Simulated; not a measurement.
Given:

KTl2CrF6:
```cif
data_CrF6KTl2
_chemical_formula_sum 'K1 Cr1 Tl2 F6'
_space_group_name_H-M_alt 'P 1'
_space_group_IT_number 1
_cell_length_a 6.22226
_cell_length_b 6.22226
_cell_length_c 6.22226
_cell_angle_alpha 60.000
_cell_angle_beta 60.000
_cell_angle_gamma 60.000
loop_
_space_group_symop_operation_xyz
  'x, y, z'
loop_
_atom_site_label
_atom_site_type_symbol
_atom_site_fract_x
_atom_site_fract_y
_atom_site_fract_z
_atom_site_occupancy
K1 K 0.50000 0.50000 0.50000 1
Cr1 Cr 0.00000 0.00000 0.00000 1
Tl1 Tl 0.25000 0.25000 0.25000 1
Tl2 Tl 0.75000 0.75000 0.75000 1
F1 F 0.78317 0.21683 0.21683 1
F2 F 0.21683 0.78317 0.78317 1
F3 F 0.21683 0.78317 0.21683 1
F4 F 0.78317 0.21683 0.78317 1
F5 F 0.21683 0.21683 0.78317 1
F6 F 0.78317 0.78317 0.21683 1
```
The run is spin-polarised.

This is the r²SCAN-relaxed structure.

### Question
All from r²SCAN (plane waves, PAW), unless another level is named. Estimate the Bader charges.

### Answer
K +0.88, Cr +2.03, Tl +0.89, F -0.78 e.

Space group Fm-3m. The workflow started from a Materials Project entry (that database holds measured and hypothetical structures alike); the Crystallography Open Database copy checked does not list it. Its standing as an ambient phase is unchecked. Symmetry was held in the r²SCAN relaxation; its stability against distortions is not shown here. The final state is ferromagnetic, chosen from 3 collinear starts compared on coarse meshes (ties went to the first, and starts can fall back to one state), not a proven ground state. Other orbital occupations within this spin state were not tried. No Hubbard U is applied. Scalar-relativistic: spin–orbit coupling is off unless named, which matters more the heavier the elements.

Potentials: the later of the program's two PAW sets.
